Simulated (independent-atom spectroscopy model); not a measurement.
Nb₂CS: microprobe k-ratios

Material: Nb₂CS, density 6.81 g/cm³ (from a DFT-relaxed cell). Simulated microprobe data: single-scattering Monte Carlo (8000 tracks, Dirac elastic cross sections, Joy-Luo stopping), k-ratios against notional pure-element standards, absorption on the way out, no fluorescence or Coster-Kronig feeding. H to Be give no line. Absorption of lines under 1 keV comes from tables that are poor there, so their k-ratios are uncertain by tens of per cent; lines near an edge of the matrix are ill-defined too.

Beam 20 keV at normal incidence, take-off angle 52.5°.

| line | mass share (%) | k-ratio | k / mass fraction | escaping fraction | mean depth (nm) |
| --- | --- | --- | --- | --- | --- |
| Nb Lα | 80.8 | 0.789 | 0.98 | 0.81 | 400 |
| C Kα | 5.2 | 0.00705 | 0.13 | 0.04 | 450 |
| S Kα | 13.9 | 0.144 | 1.03 | 0.83 | 400 |

Run: 0.98 s of CPU time on 1 thread of Intel(R) Xeon(R) Processor @ 2.60GHz (shared host), peak memory 0.87 GiB. The time includes the standards where they had not yet been cached.
